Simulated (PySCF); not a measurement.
**What different calculations give for H2AlO2+ (SMILES [OH][Al+][OH])**

**Molecular properties.** Highest occupied level: -14.27 eV (PBE/def2-TZVPD, PySCF) [1]. Highest occupied level: -15.97 eV (PBE0/def2-TZVPD, PySCF) [1]. Highest occupied level: -14.60 eV (r2SCAN/def2-TZVPD, PySCF) [1]. Orbital gap: 4.98 eV (PBE/def2-TZVPD, PySCF) [1]. Orbital gap: 7.66 eV (PBE0/def2-TZVPD, PySCF) [1]. Orbital gap: 5.88 eV (r2SCAN/def2-TZVPD, PySCF) [1].

[1] gas phase, geometry B3LYP-D3(BJ)/def2-TZVP.

Levels differ between rows, so values are not all on one footing.
